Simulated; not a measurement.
TiPbO₃ (cubic perovskite)

```
CELL_PARAMETERS angstrom
      3.93504     0.00000     0.00000
      0.00000     3.93504     0.00000
      0.00000     0.00000     3.93504
ATOMIC_POSITIONS crystal
  Pb 0.00000 0.00000 0.00000
  Ti 0.50000 0.50000 0.50000
  O  0.00000 0.50000 0.50000
  O  0.50000 0.50000 0.00000
  O  0.50000 0.00000 0.50000
```

The slice is a {110} plane (indices of the conventional cell) through the point (0.000, 0.000, 0.000) (fractional), spanned by u = [100] and v = [011] in vectors of this cell: u (3.94 Å) and v (5.56 Å, at 90° to u). It covers one period; positions are fractions (u, v).

All values below come from r2SCAN (plane waves to 500 eV, PAW, scalar-relativistic). k mesh 8×8×8. Inside the PAW spheres the values are not all-electron values, and peaks at nuclei hang on which shells count as valence. Spin-orbit coupling is left out, though Pb is heavy. This is a high-temperature form of TiPbO3. TiPbO3 is run without spin polarisation. TiPbO3 was relaxed with its symmetry unable to fall.

Three fields on this plane, each scaled to ten steps between its own extremes (0 low, 9 high; the total valence density on a logarithmic scale, the potential cut 8 eV below its top; x marks points blanked near nuclei; v = 0 in the bottom row):

Map A
```
|xxxx9753100013579xxx|
|xxxx9642100012469xxx|
|xxx975421111124579xx|
|x9976432111112346799|
|77654322222222234567|
|55443222223222223445|
|43322222333332222233|
|44332222334332222334|
|55543223455543223455|
|x775444568x865444577|
|xxx76557xxxxx75567xx|
|xxxx767xxxxxxx767xxx|
|xxxx879xxxxxxx978xxx|
|xxxxx7xxxxxxxxx7xxxx|
|xxxx879xxxxxxx978xxx|
|xxxx767xxxxxxx767xxx|
|xxx76557xxxxx75567xx|
|x775444568x865444577|
|55543223455543223455|
|44332222334332222334|
|43322222333332222233|
|55443222223222223445|
|77654322222222234567|
|x9976432111112346799|
|xxx975421111124579xx|
|xxxx9642100012469xxx|
|xxxx9753100013579xxx|
|xxxxx75310001357xxxx|
```

Map B
```
|xxxx0004789874000xxx|
|xxxx0015789875100xxx|
|xxx000368999863000xx|
|x0000157899987510000|
|00001468999998641000|
|00135678888888765310|
|55566777766677776655|
|77887765432345677887|
|88887631000001367888|
|x787640000x000046787|
|xxx65100xxxxx00156xx|
|xxxx300xxxxxxx003xxx|
|xxxx100xxxxxxx001xxx|
|xxxxx0xxxxxxxxx0xxxx|
|xxxx100xxxxxxx001xxx|
|xxxx300xxxxxxx003xxx|
|xxx65100xxxxx00156xx|
|x787640000x000046787|
|88887631000001367888|
|77887765432345677887|
|55566777766677776655|
|00135678888888765310|
|00001468999998641000|
|x0000157899987510000|
|xxx000368999863000xx|
|xxxx0015789875100xxx|
|xxxx0004789874000xxx|
|xxxxx00468886400xxxx|
```

Map C
```
|xxxx5542000002455xxx|
|xxxx6531000001356xxx|
|xxx554200000002455xx|
|x5554210000000124555|
|55542100000000012455|
|33221000000000001223|
|11100000000000000011|
|11110000000000000111|
|66531000000000001356|
|x997410023x320014799|
|xxx96103xxxxx30169xx|
|xxxx712xxxxxxx217xxx|
|xxxx823xxxxxxx328xxx|
|xxxxx2xxxxxxxxx2xxxx|
|xxxx823xxxxxxx328xxx|
|xxxx712xxxxxxx217xxx|
|xxx96103xxxxx30169xx|
|x997410023x320014799|
|66531000000000001356|
|11110000000000000111|
|11100000000000000011|
|33221000000000001223|
|55542100000000012455|
|x5554210000000124555|
|xxx554200000002455xx|
|xxxx6531000001356xxx|
|xxxx5542000002455xxx|
|xxxxx54200000245xxxx|
```

Assign the maps to these fields: electron localisation function (ELF); valence electron density; electrostatic potential energy of an electron, from the cell's mean.

A is the valence electron density; B is the electrostatic potential energy of an electron, from the cell's mean; C is the electron localisation function (ELF).
